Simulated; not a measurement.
InP (zinc blende), relaxed and computed with several functionals (plane waves, PAW).

```csv
functional,a (Å),gap (eV),B₀ by P(V) fit (GPa)
r²SCAN,…,…,…
PBE,5.960,0.44,59.2
LDA,5.826,0.58,71.2
HSE06,5.902,1.37,69.4
```

Question: Complete the blanks.

Answer: 
- r²SCAN, a (Å): 5.907
- r²SCAN, gap (eV): 1.02
- r²SCAN, B₀ by P(V) fit (GPa): 68.2

All cells were relaxed under the symmetry of their starts (and spin orders); stability against distortions was not tested throughout. Spin–orbit coupling is left out wherever it is not named.

Potentials: the earlier of the program's two PAW sets. The files were generated under PBE; for other functionals the program regenerates the frozen cores, and for LDA and PBEsol the local potential too.

The program is a plane-wave DFT code.
